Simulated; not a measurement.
**Data sheet: Si (DFT)**

Si:
```
Si
1.0
    3.85192     0.00000     0.00000
   -1.92596     3.33586     0.00000
    0.00000     0.00000     6.36474
Si
4
Direct
  0.33333   0.66667   0.06292
  0.66667   0.33333   0.93708
  0.66667   0.33333   0.56292
  0.33333   0.66667   0.43708
```

Space group P6_3/mmc (No. 194); conventional cell a = b = 3.8519 Å, c = 6.3647 Å, α = β = 90.00°, γ = 120.00°.

Method: PBE (plane waves, PAW). Structure relaxed to zero pressure with the same functional. Other levels are named where they apply.

### Cell and energy

```
Property             Result
---------------  ----------
Volume per atom    20.45 Å³
Density          2.28 g/cm³
```

### Electronic structure

```
Quantity                                                       Result
----------------------------------------  ---------------------------
Band gap                                           0.45 eV (indirect)
Valence-band maximum                                             at Γ
Conduction-band minimum                   at M (3 equivalent valleys)
Smallest direct gap on the standard path                      0.99 eV
```

### Mechanics

```
Quantity                                                                                         Value
--------------------------------------------  --------------------------------------------------------
Bulk modulus (Birch–Murnaghan fit)                                                            88.5 GPa
Pressure derivative B′                                                                             4.3
Elastic constants (relaxed ions, GPa)         C11 = 181, C12 = 49.0, C13 = 33.5, C33 = 205, C44 = 48.6
Mechanical stability                                            stable (all eigenvalues of C positive)
Hill bulk and shear moduli                                                           88.8 and 61.4 GPa
Young's modulus                                                                                150 GPa
Poisson's ratio                                                                                   0.22
Debye temperature from the elastic constants                                                     625 K
```

The first step of the workflow began from a Materials Project structure, measured or hypothetical; the Crystallography Open Database copy checked does not list it. It is not the phase usual at ambient conditions (space group No. 227). The PBE relaxation kept the symmetry of its start; its stability against distortions is not shown here.

Potentials: the later of the program's two PAW sets.
